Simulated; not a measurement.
**Mo-97 nuclear quadrupole resonance in Si2Mo under strain**

Cell: an entry of the Crystallography Open Database (COD), relaxed with PBE at fixed cell and then changed (z stretched by 3 %, ions relaxed).

```
CELL_PARAMETERS angstrom
-1.60000 1.60000 4.04842
1.60000 -1.60000 4.04842
1.60000 1.60000 -4.04842
ATOMIC_POSITIONS crystal
Si 0.33583 0.33583 0.00000
Si 0.66417 0.66417 0.00000
Mo 0.00000 0.00000 0.00000
```

Atom numbers follow the list; atoms alike are taken as one site, whose name carries the number of the first.

Method: Kohn–Sham DFT, PBE, plane waves and PAW, scalar-relativistic, 420 eV cutoff, Γ-centred 20×20×20 k-points, Fermi–Dirac smearing 0.05 eV.

Mo-97: I = 5/2, Q = 255.0 mb (year-2017 value). Static lattice, zero field.

(1) Predict the zero-field Mo-97 lines of each site.

(2) And for 95Mo (I = 5/2, Q = -22.00 mb) on Mo?

## Answers

(1) For I = 5/2 and η = 0 the lines are 3|C_Q|/20 and twice that; η pulls their ratio below 2.

| site | atoms | V_zz (10²¹ V/m²) | C_Q (MHz) | η | line frequencies (MHz) |
| --- | --- | --- | --- | --- | --- |
| Mo | 3 | -2.21 | -13.6 | 0.00 | 2.04, 4.09 |

(2) C_Q scales with Q to 1.18 MHz, with lines at 0.176, 0.353 MHz.

An axis of threefold or higher order runs through Mo, so V_zz lies along it and η is zero.

With no gap above 0.1 eV, as in a metal, the gradients can converge slowly in k. Without spin–orbit coupling (the program notes it for Mo) the gradients can shift by some per cent, and by up to a factor of two, as the program warns.

The relaxation (3 steps) took 50 s of wall time (50 s of CPU time) and 0.69 GiB at its peak, on 1 thread of Arm Neoverse V1 (aarch64; 8 cores open to the job, memory cap 3.0 GiB, no GPU), a shared host with a load of 0.5 a core.
